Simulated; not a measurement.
Relaxed-ion elastic tensor of YN (CsCl type, Pm-3m) in GPa (Voigt order), PBEsol (plane waves, PAW); density 6.60 g/cm³, 12.94 Å³ per atom.

```
      1     2     3      4      5      6
-  ----  ----  ----  -----  -----  -----
1   461  11.4  11.4    0.0    0.0    0.0
2  11.4   461  11.4    0.0    0.0    0.0
3  11.4  11.4   461    0.0    0.0    0.0
4   0.0   0.0   0.0  -78.6    0.0    0.0
5   0.0   0.0   0.0    0.0  -78.6    0.0
6   0.0   0.0   0.0    0.0    0.0  -78.6
```

Problem. Is the crystal mechanically stable?

Solution. No: the smallest eigenvalue of C is -78.6 GPa.

The start of the workflow was typed in or built on a structure type; neither database checked (COD, Materials Project) lists it. COD files the formula under space group No. 225, so this cell is another polymorph or a model. Whether it is the stable phase at ambient conditions was not checked. Symmetry was held in the PBEsol relaxation. At this level the phase is dynamically unstable (imaginary phonons). No spin polarisation was allowed. As this level gives no gap, shear constants depend on the k-mesh and smearing (Fermi–Dirac, 0.1 eV here).

Potentials: the earlier of the program's two PAW sets. The files were generated under PBE; for other functionals the program regenerates the frozen cores, and for LDA and PBEsol the local potential too.
